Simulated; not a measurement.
Given:

BN:
Space group R3m, hexagonal axes (No. 160); a = b = 2.512 Å, c = 12.662 Å, α = β = 90.00°, γ = 120.00°

```csv
atom,site,symmetry,x,y,z
B,3a,3m,0.0000,0.0000,0.9996
N,3a,3m,0.0000,0.0000,0.3329
```
(The calculation used a cell of 2 atoms; values per cell refer to that cell.)

This is the PBE-relaxed structure.

### Question
All from PBE in a plane-wave PAW code, unless another level is named. Estimate the band gap.

### Answer
4.37 eV (indirect).

### Question
Predict the electron effective mass.

### Answer
0.38, 0.89, 0.89 mₑ (principal values).

### Question
Next, the weight of the valence-edge state by species (Voronoi cells)?

### Answer
N 90 %, B 10 %.

### Question
Give the conduction-band minimum.

### Answer
at Γ.

The workflow started from a Materials Project entry (that database holds measured and hypothetical structures alike); the Crystallography Open Database copy checked does not list it. It is not the phase usual at ambient conditions (space group No. 186, 194, 216). Symmetry was held in the PBE relaxation; whether a distortion lowers the energy is not shown. A crystal of weakly bound layers computed without a dispersion correction: the cell and the soft elastic constants depend strongly on that.

Potentials: the later of the program's two PAW sets.
